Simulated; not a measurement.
TiN (rock salt, Fm-3m) at seven volumes, the unnamed program at the PBE level (PAW), scaled uniformly. One row is withheld.

```json
[
 {"V (Å³/atom)": "8.711", "P (GPa)": "31.95"},
 {"V (Å³/atom)": "8.998", "P (GPa)": "19.58"},
 {"V (Å³/atom)": "9.285", "P (GPa)": "9.03"},
 {"V (Å³/atom)": "9.573", "P (GPa)": "0.03"},
 {"V (Å³/atom)": "9.860", "P (GPa)": "-7.66"},
 {"V (Å³/atom)": "10.147", "P (GPa)": "-14.23"},
 {"V (Å³/atom)": "10.434", "P (GPa)": "?"}
]
```

Task: Fit the shown pressures and predict the withheld one.

Result: P = (3/2)B₀(x^(7/2) − x^(5/2))[1 + (3/4)(B′ − 4)(x − 1)] with x = (V₀/V)^(2/3). Least squares on the six rows gives V₀ = 9.574 Å³/atom, B₀ = 277 GPa, B′ = 4.25. At V = 10.434, x = 0.9443 and P = -19.85 GPa. The run itself gave -19.84 GPa.

The PBE relaxation kept the symmetry of its start. No spin polarisation was allowed.

Potentials: the later of the program's two PAW sets.
